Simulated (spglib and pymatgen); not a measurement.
# Y₂C in R-3m

Space group R-3m, hexagonal axes (No. 166); a = 3.620 Å, b = 3.620 Å, c = 18.351 Å, α = 90.00°, β = 90.00°, γ = 120.00°

| atom | site | symmetry | x | y | z |
|---|---|---|---|---|---|
| Y | 6c | 3m | 0.0000 | 0.0000 | 0.2603 |
| C | 3a | -3m | 0.0000 | 0.0000 | 0.0000 |

Task: How many optical modes are there at Γ, of which symmetry, and which show in IR and Raman spectra?

Result: Point group -3m, 3 atoms in the primitive cell, 9 modes. Γ = A1g + Eg + 2A2u + 2Eu. Acoustic: A2u + Eu. IR active: A2u + Eu. Raman active: A1g + Eg. Silent: none. (Labels as in phonopy's character tables, standard setting.)

Structure: Materials Project mp-1334, relaxed with DFT. Analysis: spglib and pymatgen, 0.01 Å.
